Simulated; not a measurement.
Relaxed hypothetical CrGe (rock salt):

```xyz
2
Lattice="0.0000 2.4667 2.4667 2.4667 0.0000 2.4667 2.4667 2.4667 0.0000" Properties=species:S:1:pos:R:3 pbc="T T T"
Ge     0.0000     0.0000     0.0000
Cr     2.4667     2.4667     2.4667
```

In each cell atom 2 (Cr, nearest neighbour Ge at 2.467 Å; its periodic images, 3.5 Å or more away, move with it) moves by s·(0.577, 0.577, 0.577) (along Cartesian [111]), the rest being held.

Method: PBEsol (plane waves to 420 eV, PAW, scalar-relativistic). k mesh 13×13×13 (Γ-centred), Fermi-Dirac smearing 0.05 eV. Energies are smeared free energies. With partly filled bands, energies and forces of such displacements shift with the k mesh and the smearing. CrGe was placed on the rocksalt prototype; in this space group it isn't among the measured cells at hand, so it is a hypothetical phase, unless it forms under other conditions. CrGe was relaxed with its symmetry unable to fall. Relaxed CrGe ends ferromagnetic. The magnetic order is the one the run started from; other orders were not tried. The zero of ΔE is the undisplaced structure.

The scan covers s from -0.490 to 0.490 Å in 11 points.

Question: Is this a single well or a double well?

Answer: A single well with its minimum at or next to zero displacement.

Question: Is the energy the same for equal positive and negative displacements?

Answer: Even: the same for both signs. With its periodic images moving along, the atom's site symmetry in this cell is m-3m.

Question: What is the force constant k = d²E/ds² of this move at s = 0?

Answer: 8.44 eV/Å².

Question: With two atoms in the cell this is the zone-centre optical mode. What wavenumber follows?

Answer: 275 cm⁻¹.

(For displaced atoms, the force is minus the slope of the energy, and its curvature is a force constant, which sets phonon frequencies.)
